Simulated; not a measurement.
## CrB2W: single point, r2SCAN0-type hybrid with an exact-exchange fraction of 0.15, ferromagnetic start (computed with an electronic-structure code, plane waves, PAW)

```cif
data_structure
_symmetry_space_group_name_H-M 'Amm2'
_symmetry_Int_Tables_number 38
_cell_length_a 2.9986
_cell_length_b 3.0634
_cell_length_c 8.1593
_cell_angle_alpha 90.000
_cell_angle_beta 90.000
_cell_angle_gamma 90.000
_cell_volume 74.95
loop_
_atom_site_label
_atom_site_type_symbol
_atom_site_symmetry_multiplicity
_atom_site_Wyckoff_symbol
_atom_site_fract_x
_atom_site_fract_y
_atom_site_fract_z
_atom_site_occupancy
B1 B 2 b 0.50000 0.50000 0.06523 1
B2 B 2 a 0.00000 0.00000 0.44235 1
Cr1 Cr 2 a 0.00000 0.00000 0.14136 1
W1 W 2 b 0.50000 0.50000 0.35106 1
```

Launched as:

```bash
dft run input.yaml --threads 4 --pin off --max-ram 8192MiB --backend cpu --events-out ev --progress --plain --runs-dir out
```

input.yaml:

```yaml
crystal:
  lattice:
    - [2.9986048082, 0.0, 0.0]
    - [0.0, 1.5317171085, 4.0796520174]
    - [0.0, -1.5317171085, 4.0796520174]
  atoms:
    - { symbol: B, position: [0.5, 0.5652302753, 0.5652302753] }
    - { symbol: B, position: [0.0, 0.4423485718, 0.4423485718] }
    - { symbol: Cr, position: [0.0, 0.1413559707, 0.1413559707], spin: 2.0 }
    - { symbol: W, position: [0.5, 0.8510641822, 0.8510641822] }
basis:
  ecutwfc: 500
  ecutrho_ratio: 4
kpoints:
  mp_grid: { grid: [6, 6, 6] }
hamiltonian:
  xc: { exchange: r2scan, correlation: r2scan, exx: { coeff: 0.15 } }
scf:
  occupations: { method: gaussian, width: 0.05 }
  n_extra_bands: 12
output:
  forces: true
  stress: true
  eigenvalues: true
  populations: true
  dos: { projected: true, de: 0.02 }
  write_density: true
  write_potential: true
  elf: true
  volumetric_format: npy
magnetization:
  spin_polarized: true
```

Output (shortened):

```
scf.n_extra_bands = 12 over 17 filled bands (N_el = 34.0): the run solves 29 bands
Engine: dft, aarch64-unknown-linux-gnu
Crystal: 4 atoms, lattice volume = 37.476 Å³
Basis set: ecut = 500 eV, 973 PW (Γ), exchange–correlation on 96×128×128 points (64 copies of the dense FFT grid, shifted against one another)
Symmetry: 4 space group operations
Space group: Amm2 (ITA 38), of the structure as read, at distance tolerance 3.3e-5 Å
Magnetic group: BNS 38.187 (UNI 285), of the structure as read, at distance tolerance 3.3e-5 Å
k-points: 52 of 216 (time reversal used)
Starting moments: Σ|m| = 2 μB on 1 of 4 sites
Initial wavefunctions: pseudopotential atomic-orbital guess
Functional: x = r2scan, c = r2scan; τ floored in thin density (d = 2e-4 eV/Å³), warm-up for x = 0.85 r2scan + 0.15 exact, c = r2scan; τ floored in thin density (d = 2e-4 eV/Å³)
[…]
hybrid SCF converged: 14 outer / 127 inner (+22 warm-up), last move |dexx| = 1.48e-10 eV, tail = 7.47e-10 eV
Magnetization: 2.0833 μB (18.0417 up, 15.9583 down)
Absolute magnetization: 2.8595 μB (∫|ρ↑−ρ↓|, with the PAW one-centre terms)
Spin contamination: 0.2546 ħ² per cell (⟨S²⟩ above its minimum at these occupations)
Per-site moments (μB) at R_I (Å): [(-0.052202228252972424, 0.7440078717012993), (-0.031900746318524686, 0.7440078717012993), (2.187221229608662, 0.9205194971548141), (-0.12590470059383396, 0.9360039940123998)]
Free energy (F): -14090.778881 eV
Frozen-core exchange: fock
Harris-Foulkes:  -14090.778881 eV  (|F-HF|=6.00e-11)
Internal energy: -14090.778671 eV  (E = F + TS)
E sigma→0 (E₀):  -14090.778776 eV
Entropy (-TS):   -0.000210 eV (-0.053 meV/atom)
Fermi energy:    19.544398 eV
--- Forces (eV/Å), atoms counted from 1 ---
  atom   1  B      0.00000000     0.00000000    -0.00193371
  atom   2  B      0.00000000     0.00000000    -0.32061113
  atom   3  Cr     0.00000000     0.00000000     0.06562394
  atom   4  W      0.00000000     0.00000000     0.25699643
--- Stress (GPa, compression-positive) ---
        9.654154       0.000000       0.000000
        0.000000      12.630363       0.000000
        0.000000       0.000000       5.864355
  P = ⅓ Tr σ = 9.3830 GPa (93.830 kbar)
--- Löwdin populations: 4 sites ---
  site symbol       q [e]    m [muB]
     0      B      3.5692    -0.1101
     1      B      3.5767    -0.0557
     2     Cr     13.3831     2.5036
     3      W     13.3218    -0.2453
  spilling = 0.004389 (of n_electrons = 34.000000)
```

In short: gap on the mesh zero (metallic on this mesh); pressure 9.4 GPa; largest spin moment of an atom 2.19 μB, counted in the atom's sphere (Löwdin populations divide the density otherwise); diagonal stress 9.7, 12.6, 5.9 GPa.

Time: 5.2 min on 4 threads of Arm Neoverse V1, with other jobs on the host, peak memory 3 GiB.

Caveats: exact exchange suits metals badly: it inflates moments and thins the states at the Fermi level; filled bands differ between k-points; not tested for a lower state; only parallel moments were run, and the real order may differ; spin–orbit coupling is left out; stress loosely converged; the mesh of this hybrid run is coarse for a metal; the run has a pressure over 8 GPa or diagonal stresses over 5 GPa apart; the structure was taken from the Materials Project database, whose cells are computed, and wasn't matched to a measured crystal.
